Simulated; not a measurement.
Input for the program (plane-wave DFT, PAW):

```yaml
crystal:
  lattice:
    - [3.7939176158, 0.0, 0.0]
    - [0.0, 6.1646872904, 0.0]
    - [0.0, 0.0, 5.98345857]
  atoms:
    - { symbol: Ba, position: [0.0, 0.0, 0.1358676541] }
    - { symbol: Mg, position: [0.5, 0.0, 0.6939315865] }
    - { symbol: Mg, position: [0.5, 0.5, 0.3595804772] }
    - { symbol: Mg, position: [0.0, 0.5, 0.8106192822] }
basis:
  ecutwfc: 420
kpoints:
  mp_grid: { grid: [12, 8, 8] }
hamiltonian:
  xc: pbe
scf:
  occupations: { method: gaussian, width: 0.1 }
output:
  forces: true
  stress: true
  eigenvalues: true
```

Launched with
```bash
dft run input.yaml --threads 1 --pin off --max-ram 1331MiB --backend cpu --events-out ev --progress --plain --runs-dir out
```

Method: DFT PBE, scalar-relativistic, plane waves, PAW.

From the run's log, abridged:

```
Pseudopotentials: kind: paw
Pseudopotential: Ba, paw, valence charge 10, recommended cutoff 420 eV (normal)
Pseudopotential: Mg, paw, valence charge 10, recommended cutoff 420 eV (normal)
Functional definition: PBE
Crystal: 4 atoms, lattice volume = 139.943 Å³
Basis set: ecut = 420 eV, 2743 PW (Γ), exchange–correlation on 54×90×80 points (8 copies of the dense FFT grid, shifted against one another)
Bands: 24, of which v1, the nominal top of the filled ones, is band 20 counted from 1 (19 counted from 0)
Symmetry: 4 space group operations
Space group: Pmm2 (ITA 25), of the structure as read, at distance tolerance 5.2e-5 Å
k-points: 175 of 768 (time reversal used)
Initial density: superposition of atomic densities (neutral atoms: chi_scale 0, normalization atom), corrected by the library's trained network
Initial wavefunctions: pseudopotential atomic-orbital guess
Functional: x = pbe(κ = 0.804, μ = 0.21951497), c = pbe(β = 0.06672455)
SCF iter   1: F=—  HF=-11720.095913 eV  |F-HF|=—  |Δ(HF+E_count)|=         —  Δρ=1.47e-3  dr2=1.20e-2  ethr=1.77e-3  ⟨swp⟩=6.4  Hψ=20378  notcnv=0
SCF iter   2: F=—  HF=-11720.094617 eV  |F-HF|=—  |Δ(HF+E_count)|=   1.30e-3  Δρ=1.00e-3  dr2=6.02e-3  ethr=3.01e-5  ⟨swp⟩=2.3  Hψ=7687  notcnv=0
SCF iter   3: F=—  HF=-11720.093710 eV  |F-HF|=—  |Δ(HF+E_count)|=   9.08e-4  Δρ=4.07e-4  dr2=1.74e-4  ethr=1.51e-5  ⟨swp⟩=2.0  Hψ=5290  notcnv=0
SCF iter   4: F=—  HF=-11720.093607 eV  |F-HF|=—  |Δ(HF+E_count)|=   1.03e-4  Δρ=1.64e-4  dr2=6.13e-5  ethr=4.36e-7  ⟨swp⟩=2.0  Hψ=7484  notcnv=0
SCF iter   5: F=—  HF=-11720.093558 eV  |F-HF|=—  |Δ(HF+E_count)|=   4.84e-5  Δρ=4.31e-5  dr2=5.86e-6  ethr=1.53e-7  ⟨swp⟩=2.1  Hψ=7294  notcnv=0
SCF iter   6: F=—  HF=-11720.093558 eV  |F-HF|=—  |Δ(HF+E_count)|=   7.79e-7  Δρ=1.47e-5  dr2=4.66e-7  ethr=1.46e-8  ⟨swp⟩=2.0  Hψ=4957  notcnv=0
SCF iter   7: F=-11720.093557 eV  HF=-11720.093558 eV  |F-HF|=6.23e-8  |Δ(HF+E_count)|=   6.24e-8  Δρ=5.63e-6  dr2=7.10e-8  ethr=2.50e-10  ⟨swp⟩=6.5  Hψ=21207  notcnv=0
SCF 1 converged in 7 iterations: F = -11720.093557 eV  dr2 = 7.10e-8
SCF converged after 7 iterations
Free energy (F): -11720.093557 eV
Harris-Foulkes:  -11720.093558 eV  (|F-HF|=6.23e-8)
Internal energy: -11720.077350 eV  (E = F + TS)
E sigma→0 (E₀):  -11720.085454 eV
Entropy (-TS):   -0.016207 eV (-4.052 meV/atom)
Fermi energy:    5.079134 eV
--- Per-component energies (eV) ---
  E_band       = -1183.396495
  E_kinetic    = 389.564298
  E_local      = -5595.507710  (includes V_loc(G=0)·N_el)
  E_nonlocal   = 345.968950
  E_hartree    = 2021.398404
  E_xc         = -250.241202
  E_vxc        = -241.629437  (∫ρ·V_xc dr)
  E_paw        = -6105.374248  (= ΣΔE_a)
  E_vpaw       = -124.594807  (= ΣTr[D̂ρ^β])
  E_aug_tail   = -0.000011  (compensation charges beyond the density's cutoff)
  E_ewald      = -2525.885831
  E_smearing   = -0.016207  (= −TS)
--- Forces (eV/Å), atoms counted from 1 ---
  atom   1  Ba     0.00000000     0.00000000     1.31737944
  atom   2  Mg     0.00000000     0.00000000    -1.13414980
  atom   3  Mg     0.00000000     0.00000000    -0.05117139
  atom   4  Mg     0.00000000     0.00000000    -0.13211724
--- Stress (GPa, compression-positive) ---
       -0.403774       0.000000       0.000000
        0.000000      -3.072470       0.000000
        0.000000       0.000000       1.189811
  P = ⅓ Tr σ = -0.7621 GPa (-7.621 kbar)
--- Band table (eV; the first three rows and the last of 175) ---
  k-point 0: bands = ["-71.3467", "-71.2923", "-71.1156", "-38.1041", "-38.1034", "-38.1018", "-38.0505", "-38.0503", "-38.0452", "-37.8881", "-37.8783", "-37.8503", "-23.2321", "-8.5445", "-8.4919", "-8.0306", "0.0248", "2.9872", "4.4182", "4.4851", "4.6427", "5.8773", "5.9266", "8.2869"]
  k-point 1: bands = ["-71.3467", "-71.2923", "-71.1156", "-38.1041", "-38.1034", "-38.1018", "-38.0505", "-38.0503", "-38.0452", "-37.8881", "-37.8783", "-37.8503", "-23.2321", "-8.5488", "-8.4916", "-8.0305", "0.1029", "2.9277", "3.9274", "4.3377", "5.2305", "5.9848", "6.0244", "8.1553"]
  k-point 2: bands = ["-71.3467", "-71.2923", "-71.1156", "-38.1040", "-38.1034", "-38.1018", "-38.0505", "-38.0504", "-38.0452", "-37.8881", "-37.8783", "-37.8503", "-23.2319", "-8.5594", "-8.4909", "-8.0304", "0.3292", "2.5271", "3.8227", "4.1773", "5.4369", "6.2094", "6.3030", "8.1365"]
  k-point 174: bands = ["-71.3466", "-71.2923", "-71.1155", "-38.1038", "-38.1037", "-38.1033", "-38.0504", "-38.0503", "-38.0469", "-37.8879", "-37.8802", "-37.8502", "-23.1345", "-9.0443", "-8.4061", "-8.3635", "3.0608", "3.5600", "3.7855", "3.9413", "5.0156", "5.0386", "6.5378", "6.8374"]
```

Self-consistency was reached.

Run time: the PBE single point behind this (4 atoms in its input) took 62 s of wall time on one thread (processor not recorded). The program was a development build.
